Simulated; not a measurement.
A starting guess for PtS₂:

```yaml
crystal:
  lattice:
    - [-2.41053, 2.41053, 6.05913]
    - [2.41053, -2.41053, 6.05913]
    - [2.41053, 2.41053, -6.05913]
  atoms:
    - { symbol: Pt, position: [0.50000, 0.50000, 0.00000] }
    - { symbol: Pt, position: [0.25000, 0.75000, 0.50000] }
    - { symbol: S, position: [0.29190, 0.29190, 0.00000] }
    - { symbol: S, position: [0.04190, 0.54190, 0.50000] }
    - { symbol: S, position: [0.45810, 0.95810, 0.50000] }
    - { symbol: S, position: [0.70810, 0.70810, 0.00000] }
```

Question: What pressure and largest force component does the unnamed program at the PBE level (PAW) find here?

Answer: -7.6 GPa and 1.14 eV/Å.

Question: Cell and atoms are relaxed under the start's symmetry. What changes?

Answer: The volume shrinks by 6.2 % and the energy changes by -96 meV/atom; space group I4_1/amd. Structure at the end of this first relaxation, on a coarse k-mesh:
```yaml
crystal:
  lattice:
    - [-2.36387, 2.36387, 5.90847]
    - [2.36387, -2.36387, 5.90847]
    - [2.36387, 2.36387, -5.90847]
  atoms:
    - { symbol: Pt, position: [0.50000, 0.50000, 0.00000] }
    - { symbol: Pt, position: [0.25000, 0.75000, 0.50000] }
    - { symbol: S, position: [0.30192, 0.30192, 0.00000] }
    - { symbol: S, position: [0.05192, 0.55192, 0.50000] }
    - { symbol: S, position: [0.44808, 0.94808, 0.50000] }
    - { symbol: S, position: [0.69808, 0.69808, 0.00000] }
```

The cell is a constructed one: a structure type filled with these elements; neither database checked (COD, Materials Project) lists it. COD files the formula under space group No. 164, so this cell is another polymorph or a model. Its standing as an ambient phase is unchecked. The cell was relaxed with PBE under the symmetry of its start; whether a distortion lowers the energy is not shown. No spin polarisation was allowed. Scalar-relativistic: spin–orbit coupling is off unless named, which matters more the heavier the elements.

Potentials: the later of the program's two PAW sets.
